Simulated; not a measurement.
Eu:
```yaml
crystal:
  lattice:
    - [-2.21410, 2.21410, 2.21410]
    - [2.21410, -2.21410, 2.21410]
    - [2.21410, 2.21410, -2.21410]
  atoms:
    - { symbol: Eu, position: [0.00000, 0.00000, 0.00000], spin: 7.8 }
```

Relaxed with r²SCAN+D4. Special points in fractions of this cell's reciprocal vectors: Γ (0.000, 0.000, 0.000); H (0.500, -0.500, 0.500); N (0.000, 0.000, 0.500); P (0.250, 0.250, 0.250).

List the band energies nearest the Fermi level at these points for the unnamed program at the r²SCAN+D4 level (PAW).

In eV from the Fermi level; about four levels below and three above (degenerate sets whole), none deeper than 8.9 eV; points with the same levels are listed once.

```json
[
 {"k": "Γ ↑", "below": "-0.59 -0.59 -0.59 -0.56", "above": "2.00 2.00 2.00"},
 {"k": "H ↑", "below": "-0.70 -0.70 -0.70 -0.51 -0.51 -0.51", "above": "4.88 4.88 4.88"},
 {"k": "N ↑", "below": "-0.59 -0.57 -0.57 -0.56", "above": "0.30 0.47 3.54"},
 {"k": "P ↑", "below": "-0.56 -0.56 -0.56 -0.18 -0.18 -0.18", "above": "4.35 4.36 4.36"},
 {"k": "Γ ↓", "below": "-3.08", "above": "3.26 3.26 3.26"},
 {"k": "H ↓", "below": "–", "above": "0.16 0.16 5.05 5.05 5.05"},
 {"k": "N ↓", "below": "-0.45", "above": "1.74 2.04 5.08"},
 {"k": "P ↓", "below": "–", "above": "1.34 1.34 1.34"}
]
```

Space group Im-3m (bcc (W type)). The cell was relaxed with r²SCAN+D4 under the symmetry of its start. Spin order of the final state: ferromagnetic, chosen from 3 collinear starts compared on coarse meshes (ties went to the first, and starts can fall back to one state), not a proven ground state. Textbook magnetic order: helical. Caveat: open 4f shells can settle in a state that is not the lowest. Other orbital occupations within this spin state were not tried. No Hubbard U is applied. The pairwise dispersion correction was not fitted to metals. Spin–orbit coupling is left out wherever it is not named.

Potentials: the earlier of the program's two PAW sets. The files were generated under PBE; for other functionals the program regenerates the frozen cores, and for LDA and PBEsol the local potential too.
